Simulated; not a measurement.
# Scan of one atom of the cell for HgSe (zinc blende)

HgSe (zinc blende)

```xyz
2
Lattice="0.0000 3.0917 3.0917 3.0917 0.0000 3.0917 3.0917 3.0917 0.0000" Properties=species:S:1:pos:R:3 pbc="T T T"
Se     1.5459     1.5459     1.5459
Hg     0.0000     0.0000     0.0000
```

In this cell atom 2 (Hg, nearest neighbour Se at 2.678 Å; its periodic images, 4.4 Å or more away, move with it) is moved by s along Cartesian z, unit vector (0.000, 0.000, 1.000); all other atoms and the cell stay fixed.

Computed with r2SCAN (plane waves to 500 eV, PAW, scalar-relativistic). k mesh 8×8×8 (Γ-centred), Fermi-Dirac smearing 0.05 eV. Energies are smeared free energies. Stress and pressure are positive under compression. With partly filled bands, energies and forces of such displacements shift with the k mesh and the smearing. F∥ is the force on the atom along that direction. At this level the bands of HgSe touch or barely overlap. HgSe was relaxed with its symmetry unable to fall. Spin-orbit coupling is left out, though Hg is heavy. ΔE is measured from the undisplaced structure.

```json
[
 {"s (Å)": "-0.540", "ΔE (meV/cell)": "376", "P (GPa)": "4.7", "F∥ (eV/Å)": "1.372"},
 {"s (Å)": "-0.432", "ΔE (meV/cell)": "243", "P (GPa)": "3.1", "F∥ (eV/Å)": "1.093"},
 {"s (Å)": "-0.324", "ΔE (meV/cell)": "140", "P (GPa)": "1.8", "F∥ (eV/Å)": "0.834"},
 {"s (Å)": "-0.216", "ΔE (meV/cell)": "63", "P (GPa)": "0.8", "F∥ (eV/Å)": "0.574"},
 {"s (Å)": "-0.108", "ΔE (meV/cell)": "16", "P (GPa)": "0.2", "F∥ (eV/Å)": "0.297"},
 {"s (Å)": "0.000", "ΔE (meV/cell)": "0", "P (GPa)": "0.0", "F∥ (eV/Å)": "0.000"},
 {"s (Å)": "0.108", "ΔE (meV/cell)": "16", "P (GPa)": "0.2", "F∥ (eV/Å)": "-0.297"},
 {"s (Å)": "0.216", "ΔE (meV/cell)": "63", "P (GPa)": "0.8", "F∥ (eV/Å)": "-0.574"},
 {"s (Å)": "0.324", "ΔE (meV/cell)": "140", "P (GPa)": "1.8", "F∥ (eV/Å)": "-0.834"},
 {"s (Å)": "0.432", "ΔE (meV/cell)": "243", "P (GPa)": "3.1", "F∥ (eV/Å)": "-1.093"},
 {"s (Å)": "0.540", "ΔE (meV/cell)": "376", "P (GPa)": "4.7", "F∥ (eV/Å)": "-1.372"}
]
```

Summary:

The energy at s = 0.540 Å is 376 meV/cell, the force along the line at s = -0.540 Å is 1.37 eV/Å and the force constant k = d²E/ds² at s = 0 (finite differences) comes out as 2.78 eV/Å². The zone-centre optical wavenumber from k comes out as 115 cm⁻¹. Symmetry of the curve: even: the same for both signs. Shape of the curve: a single well with its minimum at or next to zero displacement. Harmonic estimate at the end of the scan: ½ks² = 405 meV/cell against the computed 376 meV/cell, so the well is softer than harmonic there.

The 11 points together took about 3 core-minutes (a rough figure).

(A displaced cell: forces are minus the slopes of the energy, force constants its curvatures, and phonons follow from these.)
